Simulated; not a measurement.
# Calculated with an electronic-structure code: LaCoNO₂, relaxation

Launch command:

```bash
dft run input.yaml --threads 2 --pin off --max-ram 4096MiB --backend cpu --events-out ev --progress --plain --runs-dir out
```

input.yaml:

```yaml
crystal:
  lattice:
    - [3.916103, -0.005662, -0.009598]
    - [-0.005662, 3.903688, -0.007537]
    - [-0.009598, -0.007537, 3.899541]
  atoms:
    - { symbol: La, position: [0.001747, 0.996152, 0.00456], spin: 0.0 }
    - { symbol: Co, position: [0.508245, 0.496129, 0.482356], spin: 3.0 }
    - { symbol: O, position: [0.507306, 0.5054, 0.989705], spin: 0.0 }
    - { symbol: "N", position: [0.002144, 0.492675, 0.500104], spin: 0.0 }
    - { symbol: O, position: [0.50888, 0.015086, 0.506987], spin: 0.0 }
kpoints:
  mp_grid: { grid: [5, 5, 5], shift: [0.0, 0.5, 0.0] }
magnetization:
  spin_polarized: true
scf:
  occupations: { method: gaussian, width: 0.0123 }
  lower_state_search: "off"
hamiltonian:
  pseudopotentials: { kind: paw }
  xc: pbe
  hubbard:
    projectors: all-electron-ortho-atomic
    sites: [{ species: Co, l: d, u_eff: 4.79 }]
basis:
  ecutwfc: 420
  fft_grid_basis: typed
relax:
  max_steps: 80
  cell: { p_target: 5.0 }
  f_tol: 0.03
output:
  forces: true
  stress: true
  eigenvalues: true
  populations: true
  elf: true
  write_potential: true
  volumetric_format: npy
  dos:
    e_range: [-12, 8]
    de: 0.05
    projected: { site_lists: { Co: [Co], La: [La], "N": ["N"], O: [O] } }
  write_density: true
  bader: false
checkpoint:
  read: saved_state
```

Origin of the cell: a cell with a point defect, so it need not be a known compound.

The saved state is a converged single point of the same cell, with its larger moments on Co2 up, N4 down.

Steps («new basis» is an SCF on plane waves selected anew at the same cell):

```csv
step,ΔH (meV/atom),max force component (eV/Å),P (GPa),volume (Å³),SCF iterations,step was
1,0.0,1.212,-0.33,59.61,10,accepted
2,-19.2,0.743,4.14,57.93,26,accepted
3,-30.8,0.020,4.31,57.53,34,accepted
4,-33.3,0.139,5.73,57.08,27,accepted
5,-33.5,0.035,4.86,57.36,8,accepted
6,-33.6,0.003,5.00,57.31,12,accepted
7,-32.4,0.003,4.79,57.31,36,new basis
8,-32.5,0.001,5.00,57.25,7,accepted
9,-32.4,0.001,4.98,57.25,39,new basis
10,-32.4,0.000,5.00,57.24,6,accepted
11,-32.4,0.000,5.00,57.24,34,new basis
```

Step 1, with forces in eV/Å:

```xyz
5
Lattice="3.916 -0.006 -0.010 -0.006 3.904 -0.008 -0.010 -0.008 3.900" Properties=species:S:1:pos:R:3:forces:R:3 pbc="T T T" step=1
La    0.001    3.889    0.010    0.007    0.076   -0.291
Co    1.983    1.930    1.872   -0.191    0.787    0.697
O     1.974    1.963    3.851   -0.052    0.136    0.017
N     0.001    1.919    1.946    0.293    0.212   -0.142
O     1.988    0.052    1.972   -0.057   -1.212   -0.281
```

Step 2, with forces in eV/Å:

```xyz
5
Lattice="3.857 -0.007 0.004 -0.007 3.879 0.004 0.004 0.004 3.872" Properties=species:S:1:pos:R:3:forces:R:3 pbc="T T T" step=2
La    0.001    3.900   -0.078    0.072   -0.183    0.312
Co    1.961    1.906    1.920   -0.210    0.743    0.225
O     1.952    1.968    3.882   -0.008   -0.073   -0.392
N     0.016    1.929    1.951    0.159    0.069   -0.095
O     1.958    0.013    1.957   -0.012   -0.557   -0.050
```

Step 3, with forces in eV/Å:

```xyz
5
Lattice="3.817 -0.005 0.004 -0.005 3.890 0.004 0.005 0.004 3.875" Properties=species:S:1:pos:R:3:forces:R:3 pbc="T T T" step=3
La    0.017    3.893   -0.010   -0.003    0.001    0.007
Co    1.929    1.947    1.929    0.007    0.013   -0.016
O     1.929    1.956    3.866    0.003   -0.015    0.020
N     0.021    1.950    1.931   -0.006   -0.008   -0.013
O     1.934    0.002    1.925   -0.002    0.010    0.002
```

Step 4, with forces in eV/Å:

```xyz
5
Lattice="3.756 -0.004 0.003 -0.004 3.907 -0.005 0.004 -0.005 3.890" Properties=species:S:1:pos:R:3:forces:R:3 pbc="T T T" step=4
La    0.021    3.908   -0.007   -0.016    0.028   -0.032
Co    1.897    1.960    1.937    0.060   -0.139   -0.097
O     1.898    1.947    3.875    0.009    0.012    0.070
N     0.023    1.957    1.927   -0.056   -0.005    0.021
O     1.901   -0.002    1.923    0.003    0.105    0.038
```

Step 5, with forces in eV/Å:

```xyz
5
Lattice="3.754 -0.002 0.004 -0.002 3.914 -0.001 0.004 -0.001 3.903" Properties=species:S:1:pos:R:3:forces:R:3 pbc="T T T" step=5
La    0.020    3.919   -0.010   -0.002   -0.002   -0.007
Co    1.899    1.961    1.943    0.006   -0.032   -0.034
O     1.900    1.958    3.892    0.002    0.001    0.009
N     0.022    1.961    1.938   -0.005   -0.001    0.012
O     1.902    0.001    1.935   -0.002    0.035    0.020
```

Step 7, with forces in eV/Å:

```xyz
5
Lattice="3.753 -0.002 0.003 -0.001 3.912 0.000 0.004 0.000 3.904" Properties=species:S:1:pos:R:3:forces:R:3 pbc="T T T" step=7
La    0.020    3.916   -0.012    0.000    0.001   -0.003
Co    1.899    1.959    1.941    0.000    0.000    0.002
O     1.900    1.960    3.893    0.001    0.000    0.000
N     0.022    1.960    1.939    0.000    0.000    0.000
O     1.900    0.003    1.940   -0.001    0.000    0.001
```

Step 11, with forces in eV/Å:

```xyz
5
Lattice="3.748 -0.001 0.003 0.000 3.911 0.001 0.003 0.001 3.905" Properties=species:S:1:pos:R:3:forces:R:3 pbc="T T T" step=11
La    0.021    3.915   -0.012    0.000    0.000    0.000
Co    1.897    1.960    1.942    0.000    0.000    0.000
O     1.898    1.960    3.894    0.000    0.000    0.000
N     0.023    1.960    1.940    0.000    0.000    0.000
O     1.897    0.004    1.941    0.000    0.000    0.000
```

```
Enthalpy lowered by                                     : 32.4 meV/atom
Volume change                                           : -3.97 %
Final pressure                                          : 5.00 GPa
Relaxation steps listed                                 : 11
Gap on the mesh                                         : none (metal)
Site moments at the end (small spheres, which read low) : Co2 +1.8, N4 -0.3 μB
Total moment                                            : 1.32 μB
```

Caveats: no spin-orbit coupling, though heavy elements are present; the k mesh is coarse if the cell is a metal; the magnetic state was chosen at the start cell and may not be the lowest after relaxing.

It ran for 3.4 min on 2 threads of Intel(R) Xeon(R) 6975P-C (Granite Rapids), with other jobs on the host, peak memory 0.7 GiB, from a saved density.
